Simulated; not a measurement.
### Question
SiS₂ in space group Ibam (No. 72; S on 8j, Si on 4a) is relaxed with plane-wave PAW LDA. What lattice parameters of the conventional cell result?

### Answer
a = 5.748 Å, b = 8.650 Å, c = 5.507 Å.

### Question
Give the free coordinates with the occupied sites.

### Answer
In one choice of origin and axes:

| atom | site | symmetry | x | y | z |
|---|---|---|---|---|---|
| S | 8j | ..m | 0.2073 | 0.1275 | 0.0000 |
| Si | 4a | 222 | 0.0000 | 0.0000 | 0.2500 |

### Question
Is it a metal or does it have a gap at this level?

### Answer
A gap of 2.46 eV, indirect.

The LDA relaxation kept the symmetry of its start. A crystal of weakly bound chains computed without a dispersion correction: the cell and the soft elastic constants depend strongly on that.

Potentials: the later of the program's two PAW sets.
